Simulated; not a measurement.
Relaxed-ion elastic tensor of W₃N in space group Fm-3m (No. 225; N on 4a, W on 4b, W on 8c) in GPa (Voigt order), plane-wave PAW r²SCAN; density 16.53 g/cm³, 14.20 Å³ per atom.

```
     1    2    3     4     5     6
-  ---  ---  ---  ----  ----  ----
1  183  289  289   0.0   0.0   0.0
2  289  183  289   0.0   0.0   0.0
3  289  289  183   0.0   0.0   0.0
4  0.0  0.0  0.0  -131   0.0   0.0
5  0.0  0.0  0.0   0.0  -131   0.0
6  0.0  0.0  0.0   0.0   0.0  -131
```

Is the crystal mechanically stable?

No: the smallest eigenvalue of C is -131 GPa.

A made-up cell: these elements were put on the sites of a structure type; neither database checked (COD, Materials Project) lists it. Whether it is the stable phase at ambient conditions was not checked. The cell was relaxed with r²SCAN under the symmetry of its start. At this level the phase is mechanically unstable. The run is not spin-polarised. As this level gives no gap, shear constants depend on the k-mesh and smearing (Fermi–Dirac, 0.1 eV here). Scalar-relativistic: spin–orbit coupling is off unless named, which matters more the heavier the elements.

Potentials: the earlier of the program's two PAW sets. The files were generated under PBE; for other functionals the program regenerates the frozen cores, and for LDA and PBEsol the local potential too.
